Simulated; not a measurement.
W2C:
Space group P-3m1 (No. 164); a = b = 3.049 Å, c = 4.654 Å, α = β = 90.00°, γ = 120.00°

| atom | site | symmetry | x | y | z |
|---|---|---|---|---|---|
| C | 1a | -3m. | 0.0000 | 0.0000 | 0.0000 |
| W | 2d | 3m. | 0.3333 | 0.6667 | 0.2536 |

Relaxed with r²SCAN.

Problem. Decompose the optical modes at the zone centre into irreducible representations, and say which are infrared and Raman allowed.

Solution. Point group -3m: Γ_opt = A1g + A2u + Eg + Eu. Infrared: A2u, Eu. Raman: A1g, Eg.

Problem. Assign frequencies (DFPT, r²SCAN in a plane-wave PAW code).

Solution. Eg 127, A1g 218, A2u 621, Eu 627 cm⁻¹.

The r²SCAN relaxation kept the symmetry of its start; of distortions, only those at the zone centre were tested. The run is not spin-polarised. As this level gives no gap, phonon frequencies hold no LO–TO term and depend on the k-mesh and smearing (Fermi–Dirac, 0.1 eV here). Scalar-relativistic: spin–orbit coupling is off unless named, which matters more the heavier the elements.

Potentials: the later of the program's two PAW sets.
